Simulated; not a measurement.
Input:

CeP:
```cif
data_CeP
_chemical_formula_sum 'Ce1 P1'
_space_group_name_H-M_alt 'P 1'
_space_group_IT_number 1
_cell_length_a 4.19111
_cell_length_b 4.19111
_cell_length_c 4.19111
_cell_angle_alpha 60.000
_cell_angle_beta 60.000
_cell_angle_gamma 60.000
loop_
_space_group_symop_operation_xyz
  'x, y, z'
loop_
_atom_site_label
_atom_site_type_symbol
_atom_site_fract_x
_atom_site_fract_y
_atom_site_fract_z
_atom_site_occupancy
Ce1 Ce 0.00000 0.00000 0.00000 1
P1 P 0.50000 0.50000 0.50000 1
```
The run is spin-polarised.

This is the r²SCAN-relaxed structure.

**Question.** All from r²SCAN (plane waves, PAW), unless another level is named. Give the Bader charges.

**Answer.** Ce +1.69, P -1.69 e.

Space group Fm-3m (rock salt). The workflow started from an entry of the Crystallography Open Database (COD). Whether it is the stable phase at ambient conditions was not checked. Symmetry was held in the r²SCAN relaxation; its stability against distortions is not shown here. Spin order of the final state: ferromagnetic, chosen from 3 collinear starts compared on coarse meshes (ties went to the first, and starts can fall back to one state), not a proven ground state. The 4f shell is in the valence, and the state reached may lie above the lowest one. Other orbital occupations within this spin state were not tried. No Hubbard U is applied. Spin–orbit coupling is left out wherever it is not named.

Potentials: the later of the program's two PAW sets.
